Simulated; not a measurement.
Input file for the unnamed code:

Unnamed-code input:
```yaml
crystal:
  lattice:
    - [2.4587861884, 0.0, 0.0]
    - [-1.2293930942, 2.1293713016, 0.0]
    - [0.0, 0.0, 4.0893237891]
  atoms:
    - { symbol: C, position: [0.3333333333, 0.6666666667, 0.0] }
    - { symbol: C, position: [0.6666666667, 0.3333333333, 0.0] }
kpoints:
  mp_grid: { grid: [19, 19, 10] }
  band_path:
    path:
      - [[0.0, 0.0, 0.0], [0.5, 0.0, 0.0], [0.3333333333, 0.3333333333, 0.0], [0.0, 0.0, 0.0], [0.0, 0.0, 0.5], [0.5, 0.0, 0.5], [0.3333333333, 0.3333333333, 0.5], [0.0, 0.0, 0.5]]  # Γ-M-K-Γ-A-L-H-A
      - [[0.5, 0.0, 0.5], [0.5, 0.0, 0.0]]  # L-M
      - [[0.3333333333, 0.3333333333, 0.5], [0.3333333333, 0.3333333333, 0.0]]  # H-K
    npoints: 12
basis: { xc_grid: 2 }
hamiltonian:
  xc: pbesol
  pseudopotentials: { kind: paw }
scf:
  n_extra_bands: 8
  convergence: { dr2_threshold: 0.0000000001 }
  occupations: { method: gaussian, width: 0.05 }
checkpoint: { write: metal.run }
output:
  forces: true
  stress: true
  eigenvalues: true
  cutoff_correction: 700 eV
  dos:
    e_range: [-15.0, 12.0]
    de: 0.05
    nscf_kmesh: { grid: [29, 29, 15] }
    projected: { site_lists: { cell: [C] } }
```

Output (shortened):

```
Pseudopotentials: kind: paw
Pseudopotential: C, paw, valence charge 4
Functional definition: PBEsol
Crystal: 2 atoms, lattice volume = 21.410 Å³
Basis set: ecut = 420 eV, 391 PW (Γ), exchange–correlation on 36×36×60 points (8 copies of the dense FFT grid, shifted against one another)
Bands: 12, of which v1, the nominal top of the filled ones, is band 4 counted from 1 (3 counted from 0)
Symmetry: 24 space group operations
Space group: P6/mmm (ITA 191), of the structure as read, at distance tolerance 2.8e-5 Å
k-points: 240 of 3610
PAW frozen core: C, regenerated for the run's functional, and the local potential with it
Initial wavefunctions: pseudopotential atomic-orbital guess
Eigensolver: davidson
Functional: x = pbesol(κ = 0.804, μ = 0.12345679012345678), c = pbesol(β = 0.046)
SCF iter   1: F=—  HF=-493.377369 eV  |F-HF|=—  |Δ(HF+E_count)|=         —  Δρ=3.87e-3  dr2=2.04e-3  ethr=1.77e-3  ⟨swp⟩=5.0  Hψ=16027  notcnv=0  defer=182
all-band conjugate gradients solve this SCF's bands
preconditioner: auto → none
SCF iter   2: F=—  HF=-493.377708 eV  |F-HF|=—  |Δ(HF+E_count)|=   3.40e-4  Δρ=1.90e-3  dr2=4.23e-4  ethr=2.55e-5  ⟨swp⟩=2.9  Hψ=6589  notcnv=0  defer=458
SCF iter   3: F=—  HF=-493.377887 eV  |F-HF|=—  |Δ(HF+E_count)|=   1.78e-4  Δρ=1.73e-4  dr2=4.99e-6  ethr=5.28e-6  ⟨swp⟩=2.7  Hψ=4520  notcnv=0  defer=458
SCF iter   4: F=—  HF=-493.377891 eV  |F-HF|=—  |Δ(HF+E_count)|=   3.99e-6  Δρ=3.85e-5  dr2=3.86e-7  ethr=6.24e-8  ⟨swp⟩=2.7  Hψ=3298  notcnv=0  defer=458
SCF iter   5: F=—  HF=-493.377891 eV  |F-HF|=—  |Δ(HF+E_count)|=   4.42e-7  Δρ=8.03e-6  dr2=1.14e-8  ethr=4.83e-9  ⟨swp⟩=2.9  Hψ=3273  notcnv=0  defer=458
SCF iter   6: F=—  HF=-493.377891 eV  |F-HF|=—  |Δ(HF+E_count)|=   4.21e-8  Δρ=1.43e-6  dr2=3.73e-10  ethr=1.43e-10  ⟨swp⟩=2.3  Hψ=3137  notcnv=0  defer=458
SCF iter   7: F=-493.377891 eV  HF=-493.377891 eV  |F-HF|=1.02e-12  |Δ(HF+E_count)|=  3.65e-10  Δρ=1.74e-7  dr2=3.39e-12  ethr=1.25e-12  ⟨swp⟩=8.8  Hψ=11647  notcnv=0
SCF 1 converged in 7 iterations: F = -493.377891 eV  dr2 = 3.39e-12
NSCF: frozen V_eff on 111 k-points
NSCF: frozen V_eff on 680 k-points
SCF converged after 7 iterations
Free energy (F): -493.377891 eV
Harris-Foulkes:  -493.377891 eV  (|F-HF|=1.02e-12)
Internal energy: -493.377891 eV  (E = F + TS)
E sigma→0 (E₀):  -493.377891 eV
Estimated correction to a cutoff of 700 eV: -0.007473 eV
Fermi energy:    4.976796 eV
--- Per-component energies (eV) ---
  E_band       = -33.497391
  E_kinetic    = 181.637684
  E_local      = -424.879282  (includes V_loc(G=0)·N_el)
  E_nonlocal   = 54.837132
  E_hartree    = 143.525708
  E_xc         = -95.146734
  E_vxc        = -118.236028  (∫ρ·V_xc dr)
  E_paw        = -190.965735  (= ΣΔE_a)
  E_vpaw       = -13.908297  (= ΣTr[D̂ρ^β])
  E_aug_tail   = 0.000015  (compensation charges beyond the density's cutoff)
  E_ewald      = -162.428881
  E_core_change = 0.042201  (= ΣΔE_core)
  E_smearing   =  0.000000  (= −TS)
  E_closure    =  0.000000  (closes the sum)
  Σ components = -493.377891   (vs F -493.377891, Δ=0.00e0)
  [band-id]    e_kinetic+e_local+e_nonlocal+2·e_hartree+e_vxc+e_vpaw+e_augmentation_tail = -33.497359   (vs E_band -33.497391, Δ=3.20e-5)
--- Forces (eV/Å), atoms counted from 1 ---
  atom   1  C      0.00000000     0.00000000     0.00000000
  atom   2  C      0.00000000     0.00000000     0.00000000
  max |Σ_I F_I| component: 1.11e-16 eV/Å
--- Stress (GPa, compression-positive) ---
       -0.010428       0.000000       0.000000
        0.000000      -0.010428       0.000000
        0.000000       0.000000       0.025127
  P = ⅓ Tr σ = 0.0014 GPa (0.014 kbar)
  The stress holds the Pulay correction. Without it, at fixed plane waves, as pw.x and ABINIT print it: P = -0.4532 GPa
  The stress includes an estimate of the error left by incomplete SCF convergence (largest component -0.0001 GPa).
--- Band table (eV; the first three rows and the last of 240) ---
  k-point 0: bands = ["-14.6054", "-2.4089", "1.9687", "1.9687", "8.0809", "13.3208", "13.3208", "16.5451", "17.7005", "23.1109", "27.1166", "31.2522"]
  k-point 1: bands = ["-14.6003", "-2.4766", "1.9691", "1.9691", "8.3305", "13.3221", "13.3221", "16.5382", "17.7080", "22.3677", "27.1371", "31.8613"]
  k-point 2: bands = ["-14.5866", "-2.6458", "1.9701", "1.9701", "9.0355", "13.3260", "13.3260", "16.5204", "17.7272", "20.6932", "27.1910", "32.9915"]
  k-point 239: bands = ["-8.0315", "-7.2059", "-5.5533", "4.2632", "5.3126", "14.5618", "19.0587", "19.3540", "21.1010", "21.1151", "22.1583", "27.5196"]
  band table: 12 of 12 bands, residual norms ≤ 1.0e-3 eV
```

Cost: very roughly 12 core-seconds on shared cores.

The workflow started from a Materials Project entry (that database holds measured and hypothetical structures alike); the Crystallography Open Database copy checked does not list it. It is not the phase usual at ambient conditions (space group No. 194, 227). Symmetry was held in the PBEsol relaxation; its stability against distortions is not shown here. A crystal of weakly bound layers computed without a dispersion correction: the cell and the soft elastic constants depend strongly on that.

Potentials: the later of the program's two PAW sets.

The unnamed code is a plane-wave DFT program.
